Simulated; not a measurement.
LiBr:
```xyz
2
Lattice="0.0000 2.6551 2.6551 2.6551 0.0000 2.6551 2.6551 2.6551 0.0000" Properties=species:S:1:pos:R:3 pbc="T T T"
Li     0.0000     0.0000     0.0000
Br     2.6551     2.6551     2.6551
```

x, y and z are the axes in which the lattice vectors are written.

Question: Give the high-frequency dielectric tensor and the Born effective charge tensors of the independent atoms from DFPT, LDA (plane waves, PAW).

Answer: 
ε∞:
```
3.69  0.00  0.00
0.00  3.69  0.00
0.00  0.00  3.69
```
Z* of atom 1 (Li), rows: field, columns: displacement, in e:
```
1.21  0.00  0.00
0.00  1.21  0.00
0.00  0.00  1.21
```
Z* of atom 2 (Br), rows: field, columns: displacement, in e:
```
-1.21   0.00   0.00
 0.00  -1.21   0.00
 0.00   0.00  -1.21
```

Space group Fm-3m (rock salt). The cell was relaxed with LDA under the symmetry of its start; phonons on a q-mesh show no instability. Scalar-relativistic: spin–orbit coupling is off unless named, which matters more the heavier the elements.

Potentials: the later of the program's two PAW sets.
